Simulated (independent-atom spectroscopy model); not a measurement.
Calculated thin-foil intensities (RBEB ionisation, xraylib yields and rates) for an ideal detector. Only a fixed set of main lines is modelled (Kα, Kβ; from Sc Lℓ, Lη, Lα, Lβ1-4,6,15, Lγ1-3; from Gd Mα and Mβ, which are rough), and Siegbahn partners within 80 eV are merged at their weighted mean. Lines under 0.5 % are left out. Conditions: 200 keV beam, spectrum up to 40 keV.

Q: Every element of the compound shows at least one peak. Which elements are present, and in what ratio?

| energy (keV) | relative intensity |
| --- | --- |
| 1.037 | 4.8 |
| 1.068 | 1.8 |
| 1.188 | 98.3 |
| 1.219 | 41.6 |
| 1.291 | 5.4 |
| 1.582 | 2.0 |
| 1.649 | 0.76 |
| 1.806 | 51.2 |
| 1.872 | 22.0 |
| 1.943 | 3.0 |
| 2.767 | 3.7 |
| 2.957 | 1.1 |
| 3.133 | 100.0 |
| 3.317 | 38.7 |
| 3.389 | 9.8 |
| 3.430 | 0.72 |
| 3.528 | 10.1 |
| 3.718 | 4.0 |
| 3.951 | 1.8 |
| 9.876 | 82.6 |
| 10.980 | 11.8 |
| 14.142 | 29.9 |
| 15.832 | 4.7 |
| 16.085 | 0.61 |
| 22.984 | 11.1 |
| 23.174 | 20.8 |
| 26.083 | 5.7 |
| 26.644 | 1.0 |

In this model the signal per atom, relative to the largest, is 0.961 for the peak at 1.188, 1.00 for the peak at 1.806, 0.977 for the peak at 3.133.

A: SrCd₂Ge₂. Assignments: 1.037 Ge Lℓ, 1.068 Ge Lη, 1.188 Ge Lα1,2, 1.219 Ge Lβ1, 1.291 Ge Lβ3,4, 1.582 Sr Lℓ, 1.649 Sr Lη, 1.806 Sr Lα1,2, 1.872 Sr Lβ1, 1.943 Sr Lβ3,4, 2.767 Cd Lℓ, 2.957 Cd Lη, 3.133 Cd Lα1,2, 3.317 Cd Lβ1, 3.389 Cd Lβ3,4, 3.430 Cd Lβ6, 3.528 Cd Lβ2,15, 3.718 Cd Lγ1, 3.951 Cd Lγ2,3, 9.876 Ge Kα1,2, 10.980 Ge Kβ1,3, 14.142 Sr Kα1,2, 15.832 Sr Kβ1,3, 16.085 Sr Kβ2, 22.984 Cd Kα2, 23.174 Cd Kα1, 26.083 Cd Kβ1,3, 26.644 Cd Kβ2. Intensity over signal per atom gives Ge 98.3/0.961 ≈ 100, Sr 51.2/1.00 ≈ 51, Cd 100.0/0.977 ≈ 100, in the ratio 2 : 1 : 2.
